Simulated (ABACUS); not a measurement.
A self-consistent single point of TiSi₂ (Cmcm, 12 atoms in the cell; from Materials Project mp-1077503, changed as shown).

```xyz
12
Lattice="3.6008 0.0000 0.0000 0.0000 13.7889 0.0000 0.0000 0.0000 3.6365" Properties=species:S:1:pos:R:3 pbc="T T T"
Ti     1.8004     8.3164     2.7274
Ti     0.0000    12.3670     0.9091
Ti     0.0000     1.4219     2.7274
Ti     1.8004     5.4726     0.9091
Si     1.8004    12.9857     2.7274
Si     0.0000     7.6977     0.9091
Si     0.0000    10.3460     2.7274
Si     1.8004    10.3374     0.9091
Si     0.0000     6.0913     2.7274
Si     1.8004     0.8032     0.9091
Si     1.8004     3.4515     2.7274
Si     0.0000     3.4430     0.9091
```

Computed with PBE, numerical atomic orbitals TZDP (confined pseudo-atomic orbitals with Gaussian additions; energy shift 0.01 Ry), PseudoDojo 0.5 standard norm-conserving PBE (tails mended) pseudopotentials (ABACUS).

ABACUS settings:

| key | value |
|---|---|
| basis | TZDP numerical atomic orbitals, energy shift 0.01 Ry |
| KPT | Gamma 6 2 6 0 0 0 |
| basis_type | lcao |
| dft_functional | PBE |
| ecutwfc | 100 Ry |
| smearing_method | fd |
| smearing_sigma | 0.00999582 Ry |
| potentials | PseudoDojo 0.5 standard norm-conserving PBE (tails mended) |
| symmetry | 1 |
| ks_solver | genelpa |
| scf_nmax | 100 |
| scf_thr | 1.0e-07 |
| mixing_type | pulay |
| mixing_beta | 0.7 |

Results:

- Number of valence electrons: 80
- Number of bands: 50
- Number of k-points after the program's reduction: 32
- Size of the basis: 332
- Number of SCF iterations: 11
- Free energy E − TS: -7387.8254 eV
- Fermi level (on the code's own zero): 12.11 eV
- Pressure: -5.45 GPa
- Largest force (vector length): 0.116 eV/Å

Forces (eV/Å):
| atom | Fx | Fy | Fz |
|---|---|---|---|
| Ti1 | 0.000 | 0.116 | 0.000 |
| Ti2 | 0.000 | -0.116 | 0.000 |
| Ti3 | 0.000 | 0.116 | 0.000 |
| Ti4 | 0.000 | -0.116 | 0.000 |
| Si5 | 0.000 | -0.031 | 0.000 |
| Si6 | 0.000 | 0.032 | 0.000 |
| Si7 | 0.000 | 0.007 | 0.000 |
| Si8 | 0.000 | -0.007 | 0.000 |
| Si9 | 0.000 | -0.032 | 0.000 |
| Si10 | 0.000 | 0.031 | 0.000 |
| Si11 | 0.000 | 0.007 | 0.000 |
| Si12 | 0.000 | -0.007 | 0.000 |

Stress (GPa, positive for compression):
```
-5.17   0.00   0.00
 0.00  -4.90   0.00
 0.00   0.00  -6.28
```

For comparison: a first run was changed to give this one (lattice scaled by 1.02), and from it to this one the free energy goes up by 9.9 meV/atom, the pressure goes from 2.22 to -5.45 GPa and the largest force goes from 0.212 to 0.116 eV/Å.

The atom-centred basis is finite, which shifts total energies, pressures and forces against plane waves. The structure comes from a collection of computed structures, made at another level of theory; the collection holds predicted forms beside known ones. No clean gap shows at this smearing width and mesh (spacing up to 0.29 Å⁻¹); the mesh is coarse for partly filled bands, so the values carry mesh errors.

Cost on one core: very roughly 100 core-seconds.

The atomic orbitals were generated for these runs; they are not ABACUS's published sets and were checked against plane waves on a few crystals only.

“Tails mended”: in these copies of the files the far tail of each local potential was reset to the Coulomb form.
